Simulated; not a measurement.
## FePb: forces and stress

System: FePb in a generated model structure, strained or displaced out of its symmetry, 2 atoms, 29.55 Å³ an atom.

Lattice in Å, fractional positions:
```yaml
crystal:
  lattice:
    - [-3.11593, -0.00921, 3.12264]
    - [-0.00538, 3.15937, 3.10805]
    - [-3.03080, 3.08883, 0.07593]
  atoms:
    - { symbol: Pb, position: [0.32234, 0.12733, 0.49650] }
    - { symbol: Fe, position: [0.51267, 0.35262, 0.85541] }
```

Calculated by all-electron LAPW (development build of 0.2): PBE, scalar-relativistic, point nuclei, basis target 0.25 meV an atom. Sampling: 2×2×2 (shift 0.5, 0.5, 0.5) k-points, Fermi–Dirac smearing of 0.15 eV. Collinear spin, started from 0, 1 μB on the atoms as listed. The k mesh is very coarse, so the numbers hold for this mesh alone. A lower state of the open shells, or another order of moments, may exist. Atoms are numbered as listed.

Q: Predict forces, stress and pressure. Where do the moments end?

A: 
| atom | Fx (eV/Å) | Fy (eV/Å) | Fz (eV/Å) |
| --- | --- | --- | --- |
| Pb1 | -2.778 | 2.776 | -2.799 |
| Fe2 | 2.778 | -2.776 | 2.799 |

Pressure 5.54 GPa; stress xx yy zz yz xz xy (GPa, compression positive): 6.58 5.19 4.85 -6.76 8.24 -12.60.

Absolute spin moment 2.98 μB a cell, net 2.29; in the spheres Pb1 -0.07, Fe2 2.46.

Cost: the PBE single point behind this (2 atoms in its input) needed 42 s on one thread (processor not recorded). Command: `dft run in.yaml --backend cpu --pin off --plain --threads 1 --events-out e.ndjson --runs-dir o`. The host was shared, so the time is rough.
